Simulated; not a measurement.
## Is this Li2Ca3Ru stable against decomposition?

Method: DFT PBE, scalar-relativistic, plane waves, PAW. All cells share a 420 eV cutoff and Γ-centred k meshes spaced at most about 0.3 Å⁻¹ (about 0.25 or finer for metals, 2π included). Cells run with spin keep no moment; the others have no spin polarisation.

The zero of energy is the elements' standard structures at the same level; no fitted shifts are applied.

Temperature and zero-point effects are left out.

The competitors are the elements and 3 reference phases of this chemical system (from databases or known types: Li2Ca, Li3Ca, LiCa3), relaxed at the same level; other known phases may be missing.

The candidate was reached from: random cell.

```cif
data_structure
_symmetry_space_group_name_H-M 'P-62m'
_symmetry_Int_Tables_number 189
_cell_length_a 6.5298
_cell_length_b 6.5298
_cell_length_c 4.4012
_cell_angle_alpha 90.000
_cell_angle_beta 90.000
_cell_angle_gamma 120.000
_cell_volume 162.52
loop_
_atom_site_label
_atom_site_type_symbol
_atom_site_symmetry_multiplicity
_atom_site_Wyckoff_symbol
_atom_site_fract_x
_atom_site_fract_y
_atom_site_fract_z
_atom_site_occupancy
Li1 Li 2 c 0.33333 0.66667 0.00000 1
Ca1 Ca 3 g 0.70614 0.00000 0.50000 1
Ru1 Ru 1 a 0.00000 0.00000 0.00000 1
```

Problem. Is it stable, and against what?

Solution. Not stable. Its formation energy is 0.287 eV/atom. The lowest competing mixture at this composition is this:

```
phase         space group             source  share of atoms  ΔE_f (eV/atom)
   Ca                   -            element          0.3333           0.000
   Ru                   -            element          0.1667           0.000
Li2Ca  P6_3/mmc (No. 194)  Materials Project          0.5000          -0.020
```

The mixture lies at -0.010 eV/atom, and the candidate lies 0.30 eV/atom above it. The candidate matches no cell in the subsets of the Crystallography Open Database and the Materials Project at hand. The margin is far too high for a likely synthesis.
